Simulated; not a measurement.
With LDA in a plane-wave PAW code, VS in the NiAs type structure (P6_3/mmc) relaxes to a = 3.095 Å, c = 6.012 Å. V has 6 nearest neighbours from 2.33 Å (octahedral); S has 6 nearest neighbours from 2.33 Å (trigonal prismatic). Its formation energy from the elements is -1.12 eV/atom, with no fitted shifts.

Electronic character: metallic (no gap).

An equation-of-state fit gives a bulk modulus of 194 GPa. The relaxed-ion elastic constants in GPa are C11 = 315, C12 = 102, C13 = 135, C33 = 429, C44 = 209. The elastic constants imply a Debye temperature near 722 K. The highest mode at Γ lies at 420 cm⁻¹.

The first step of the workflow began from a Materials Project structure, measured or hypothetical; the Crystallography Open Database files this formula in space group No. 194, but the cells were not matched. Whether it is the stable phase at ambient conditions was not checked. The LDA relaxation kept the symmetry of its start; whether a distortion lowers the energy is not shown. No spin polarisation was allowed. As this level gives no gap, shear constants depend on the k-mesh and smearing (Fermi–Dirac, 0.1 eV here). As this level gives no gap, phonon frequencies hold no LO–TO term and depend on the k-mesh and smearing (Fermi–Dirac, 0.1 eV here). On the denser mesh and wider smearing of the elastic run this cell carries a stress of 0.3 GPa. The references are the lowest solids computed at this level, not always the standard phases.

Potentials: the later of the program's two PAW sets.
